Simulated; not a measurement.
ZrN (rock salt) is sheared across one {100} plane: the third cell vector gains the shift, so faults repeat every 6.9 Å. The cut lies between planes 2.29 Å apart; the cell height is held.

```yaml
crystal:
  lattice:
    - [3.24292, 0.00000, 0.00000]
    - [0.00000, 3.24292, 0.00000]
    - [1.62146, 1.62146, 6.87927]
  atoms:
    - { symbol: N, position: [0.00000, 0.00000, 0.83333] }
    - { symbol: N, position: [0.33333, 0.33333, 0.16667] }
    - { symbol: N, position: [0.66667, 0.66667, 0.50000] }
    - { symbol: Zr, position: [0.83333, 0.83333, 0.16667] }
    - { symbol: Zr, position: [0.16667, 0.16667, 0.50000] }
    - { symbol: Zr, position: [0.50000, 0.50000, 0.83333] }
```

In-plane vectors a = (3.243, 0.000) Å, b = (0.000, 3.243) Å, area 10.52 Å². The shift is s times the vector a (length 3.243 Å), so s = 1 restores the start. The shift is rigid: no atom relaxes. γ = [E(shift) − E(0)] / area.

Computed with r2SCAN (plane waves to 500 eV, PAW, scalar-relativistic). k mesh 12×12×12 (Γ-centred), Fermi-Dirac smearing 0.05 eV. Energies are extrapolated to zero smearing. With partly filled bands, the k mesh leaves noise in γ, roughly 0.02 J/m² as judged from a few cases. Faults lie only 6.9 Å apart, and holding the cell height and the atoms raises γ above its relaxed value. ZrN is run without spin polarisation. ZrN was relaxed with its symmetry unable to fall. The zero of γ is zero shift. The last digit holds for this mesh only.

| s | γ (J/m²) |
|---|---|
| 0.000 | 0.00 |
| 0.083 | 0.23 |
| 0.167 | 0.87 |
| 0.250 | 1.82 |
| 0.333 | 2.86 |
| 0.417 | withheld |
| 0.500 | 4.03 |
| 0.583 | withheld |
| 0.667 | 2.86 |
| 0.750 | 1.82 |
| 0.833 | 0.87 |
| 0.917 | 0.23 |

Problem. Fit a Fourier form (three harmonics of 1 − cos and sin) to the given rows and predict γ at s = 0.583.

Solution. Least squares on the 10 given rows: γ = (2.006)·[1 − cos(2πs)] + (-0.099)·[1 − cos(4πs)], in J/m²; root-mean-square residual 0.012 J/m². At 0.583 the fit gives 3.69 J/m²; the calculation gives 3.71 J/m², so the interpolation is off by -0.02 (-0.5 %). 

(The slope of γ gives the shear force per area between the displaced halves; near zero shift its curvature is an elastic stiffness.)
